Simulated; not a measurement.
## Th₂TeN₂: relaxation

Input:

```yaml
crystal:
  lattice:
    - [0.0, 4.09841, 0.0]
    - [4.09841, 0.0, 0.0]
    - [2.049205, 2.049205, -6.514169]
  atoms:
    - { symbol: Th, position: [0.344, 0.344, 0.312] }
    - { symbol: Th, position: [0.656, 0.656, 0.688] }
    - { symbol: Te, position: [0.0, 0.0, 0.0] }
    - { symbol: "N", position: [0.25, 0.75, 0.5] }
    - { symbol: "N", position: [0.75, 0.25, 0.5] }
  symmetry: { tolerance: 0.0003 }
kpoints:
  mp_grid: { grid: [6, 6, 6], shift: [0, 0, 0] }
magnetization:
  spin_polarized: false
scf:
  occupations: { method: fermi_dirac }
  lower_state_search: "off"
hamiltonian:
  pseudopotentials: { kind: paw }
  xc: r2scan
basis:
  ecutwfc: 500
  fft_grid_basis: typed
relax:
  max_steps: 40
  cell: { p_target: 0.0 }
output:
  forces: true
  stress: true
  eigenvalues: true
  bader: true
  populations: true
  elf: true
  write_potential: true
  volumetric_format: npy
  dos:
    e_range: [-12, 8]
    de: 0.05
    projected: { site_lists: { "N": ["N"], Te: [Te], Th: [Th] } }
  write_density: true
checkpoint:
  read: saved_state
```

Run with:

```bash
dft run input.yaml --threads 2 --pin off --max-ram 3584MiB --backend cpu --events-out ev --progress --plain --runs-dir out
```

Origin of the cell: a database entry, scaled a little.

The smearing width isn't typed, so it takes its default of 0.1 eV.

The saved state is a converged single point of the same cell.

Steps («new basis» is an SCF on plane waves selected anew at the same cell):

```
step  ΔF (meV/atom)  max force component (eV/Å)  P (GPa)  volume (Å³)  SCF iterations   step was
   1            0.0                       2.486    -3.67       109.42               6   accepted
   2           31.1                       3.326     9.01       108.67               7   rejected
   3          -44.9                       0.068    -0.07       110.37               9   accepted
   4          -46.2                       0.041     0.12       110.79               6   accepted
   5          -46.2                       0.001     0.02       110.90               5   accepted
   6          -46.3                       0.001     0.02       110.90               5  new basis
```

Before:

Space group I4/mmm (No. 139); the run's cell has a = 4.098 Å, b = 4.098 Å, c = 7.130 Å, α = 73.30°, β = 73.30°, γ = 90.00°. Shortest distances: N–Th 2.39 Å, N–N 2.90 Å, Te–Th 3.54 Å.

The relaxed structure.

Space group I4/mmm (No. 139); the run's cell has a = 4.103 Å, b = 4.103 Å, c = 7.197 Å, α = 73.44°, β = 73.44°, γ = 90.00°. Shortest distances: N–Th 2.35 Å, N–N 2.90 Å.

```
CELL_PARAMETERS angstrom
0.00000 4.10338 0.00000
4.10338 0.00000 0.00000
2.05169 2.05169 -6.58659
ATOMIC_POSITIONS crystal
Th 0.33644 0.33644 0.32712
Th 0.66356 0.66356 0.67288
Te 0.00000 0.00000 0.00000
N 0.25000 0.75000 0.50000
N 0.75000 0.25000 0.50000
```

| Quantity | Value |
| --- | --- |
| Free energy lowered by | 46.3 meV/atom |
| Volume change | 1.36 % |
| Final pressure | 0.02 GPa |
| Relaxation steps listed | 6 |

Caveats: no spin-orbit coupling, though heavy elements are present; the database entry stands far from equilibrium and may be faulty; the relaxation held the start's symmetry, so the end may be a saddle point.

The run took 84 s on 2 threads of Arm Neoverse V1 (shared host), peak memory 0.69 GiB, from a saved density.
